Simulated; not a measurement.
## Ti$_{3}$AlB, first-principles data

Ti$_{3}$AlB:
```cif
data_AlBTi3
_chemical_formula_sum 'Al1 Ti3 B1'
_space_group_name_H-M_alt 'P 1'
_space_group_IT_number 1
_cell_length_a 4.25681
_cell_length_b 4.25681
_cell_length_c 4.25681
_cell_angle_alpha 90.000
_cell_angle_beta 90.000
_cell_angle_gamma 90.000
loop_
_space_group_symop_operation_xyz
  'x, y, z'
loop_
_atom_site_label
_atom_site_type_symbol
_atom_site_fract_x
_atom_site_fract_y
_atom_site_fract_z
_atom_site_occupancy
Al1 Al 0.00000 0.00000 0.00000 1
Ti1 Ti 0.00000 0.50000 0.50000 1
Ti2 Ti 0.50000 0.00000 0.50000 1
Ti3 Ti 0.50000 0.50000 0.00000 1
B1 B 0.50000 0.50000 0.50000 1
```

Space group Pm-3m (No. 221), anti-perovskite; conventional cell a = 4.257 Å, b = 4.257 Å, c = 4.257 Å, α = 90.00°, β = 90.00°, γ = 90.00°.

Method: r²SCAN (plane waves, PAW). Structure relaxed to zero pressure with the same functional. Other levels are named where they apply.

### Cell and energy

- Volume per atom = 15.43 Å³
- Density = 3.90 g/cm³
- Formation energy from the elements (no fitted shifts) = -0.44 eV/atom

### Electronic structure

* **Electronic character**: metallic (no gap)
* **Density of states at the Fermi level**: 0.57 states/eV per atom (mean over ±0.08 eV)

### Mechanics

- Bulk modulus (Birch–Murnaghan fit) = 137 GPa
- Pressure derivative B′ = 3.9
- Elastic constants (relaxed ions, GPa) = C11 = 327, C12 = 42.2, C44 = 88.8
- Mechanical stability = stable (all eigenvalues of C positive)
- Hill bulk and shear moduli = 137 and 107 GPa
- Young's modulus = 255 GPa
- Poisson's ratio = 0.19
- Debye temperature from the elastic constants = 691 K

### Charges

- Bader charges: Al -1.30, Ti +1.24, B -2.42 e

The start of the workflow was typed in or built on a structure type; neither database checked (COD, Materials Project) lists it. Whether it is the stable phase at ambient conditions was not checked. The r²SCAN relaxation kept the symmetry of its start; whether a distortion lowers the energy is not shown. No spin polarisation was allowed. As this level gives no gap, shear constants depend on the k-mesh and smearing (Fermi–Dirac, 0.1 eV here). The references are the lowest solids computed at this level, not always the standard phases.

Potentials: the earlier of the program's two PAW sets. The files were generated under PBE; for other functionals the program regenerates the frozen cores, and for LDA and PBEsol the local potential too.
